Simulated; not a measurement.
AgW (CsCl type, space group No. 221), DFT-PBEsol with PAW potentials, all energies at zero smearing, with the estimated change up to a 700 eV cutoff added, with one set of potentials and settings (totals compare only within such a set). Cell of 2 atoms (1 Ag, 1 W): -17777.602 eV.

```
element                reference phase  E (eV/atom)
-------  -----------------------------  -----------
Ag       P6_3/mmc, 4 atoms in the cell   -7522.3024
W           Im-3m, 1 atoms in the cell  -10257.5790
```

Formation energy per atom, worked out: (-17777.602 − 1×(-7522.3024) − 1×(-10257.5790))/2 = 1.140 eV/atom (110 kJ per mol of atoms), at 0 K, without zero-point energy or fitted corrections.

Space group Pm-3m (CsCl type). The start of the workflow was typed in or built on a structure type; neither database checked (COD, Materials Project) lists it. Whether it is the stable phase at ambient conditions was not checked. The cell was relaxed with PBEsol under the symmetry of its start. At this level the phase is mechanically unstable. The run is not spin-polarised. Its formation energy is positive at this level, so the cell may be metastable or incomplete. The references are the lowest solids computed at this level, not always the standard phases. Scalar-relativistic: spin–orbit coupling is off unless named, which matters more the heavier the elements.

Potentials: the earlier of the program's two PAW sets. The files were generated under PBE; for other functionals the program regenerates the frozen cores, and for LDA and PBEsol the local potential too.
